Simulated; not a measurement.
The cell whose phonons are given is a generated cell of TiC: the first start was made by placing the elements on the sites of a structure type, and the end was not matched to a known phase here, so it may be hypothetical. Known forms of TiC include space group No. 225.

Phonons of a relaxed structure of TiC by density-functional perturbation theory (low response-accuracy setting, no LO–TO term) at Γ and zone-boundary points with q components 0 or ½ of the primitive reciprocal vectors. Computed with r2SCAN (plane waves to 500 eV, PAW, scalar-relativistic). Γ-centred k-mesh 12×12×18, Fermi–Dirac smearing 0.05 eV. The values are rounded to 5 cm⁻¹; in metals and narrow-gap cells they move by 10 % and more with mesh and smearing.

```xyz
4
Lattice="4.0076 0.0000 0.0000 0.0000 4.0076 0.0000 0.0000 0.0000 2.6853" Properties=species:S:1:pos:R:3 pbc="T T T"
Ti     0.0000     0.0000     0.0000
Ti     2.0038     2.0038     0.0000
C      0.0000     2.0038     1.9618
C      2.0038     0.0000     0.7235
```

Space group P4/nmm (No. 129).

Problem. Are there soft modes? Where, and how strong?

Solution. It is dynamically unstable: imaginary modes at Γ (45i cm⁻¹), X (½, 0, 0) (60i cm⁻¹), M (½, ½, 0) (165i cm⁻¹), Z (0, 0, ½) (35i cm⁻¹).

Problem. Give the phonon wavenumbers.

Solution. 
```tsv
q	wavenumbers (cm⁻¹; i marks imaginary)
Γ	45i, 0 (×3), 360 (×2), 390, 400 (×2), 425, 530 (×2)
X (½, 0, 0)	60i (×2), 250 (×2), 265 (×2), 375 (×2), 505 (×2), 600 (×2)
M (½, ½, 0)	165i (×2), 145 (×2), 240 (×2), 470 (×2), 480 (×2), 660 (×2)
Z (0, 0, ½)	35i (×2), 205, 275, 330 (×2), 335, 530 (×2), 540, 615 (×2)
```

Problem. The atoms are displaced along the most unstable mode at M (½, ½, 0) (one member of a degenerate set) (largest move 0.15 Å) and cell and atoms are relaxed. What results?

Solution. The pattern moves Ti by 1.00, C by 0.58 (largest amplitude of each element, relative to the largest of all) and lowers the symmetry to P2₁2₁2 (No. 18) in a cell of 8 atoms. On relaxation it does not go back: it reaches P6₃/mmc (No. 194), NiAs type, 0.50 eV/atom below the parent; volume -0.5 %.

Space group P6₃/mmc (No. 194); a = b = 3.0409 Å, c = 5.3593 Å, α = β = 90.00°, γ = 120.00°

```csv
atom,site,symmetry,x,y,z
Ti,2a,-3m.,0.0000,0.0000,0.0000
C,2d,-6m2,0.6667,0.3333,0.2500
```

Problem. The atoms are displaced along the most unstable mode at X (½, 0, 0) (one member of a degenerate set) (largest move 0.15 Å) and cell and atoms are relaxed. What results?

Solution. The pattern moves Ti by 1.00, C by 0.49 (largest amplitude of each element, relative to the largest of all) and lowers the symmetry to Pm (No. 6) in a cell of 8 atoms. On relaxation it does not go back: it reaches Fm-3m (No. 225), rock salt type, 0.95 eV/atom below the parent; volume -6.0 %.

```cif
data_C4Ti4
_chemical_formula_sum 'Ti4 C4'
_space_group_name_H-M_alt 'Fm-3m'
_space_group_IT_number 225
_space_group_name_Hall '-F 4 2 3'
_cell_length_a 4.32852
_cell_length_b 4.32852
_cell_length_c 4.32852
_cell_angle_alpha 90.000
_cell_angle_beta 90.000
_cell_angle_gamma 90.000
loop_
_atom_site_label
_atom_site_type_symbol
_atom_site_symmetry_multiplicity
_atom_site_Wyckoff_symbol
_atom_site_fract_x
_atom_site_fract_y
_atom_site_fract_z
_atom_site_occupancy
Ti1 Ti 4 a 0.00000 0.00000 0.00000 1
C1 C 4 b 0.50000 0.50000 0.50000 1
```
(The calculation used a cell of 2 atoms; values per cell refer to that cell.)

No spin polarisation in the result.
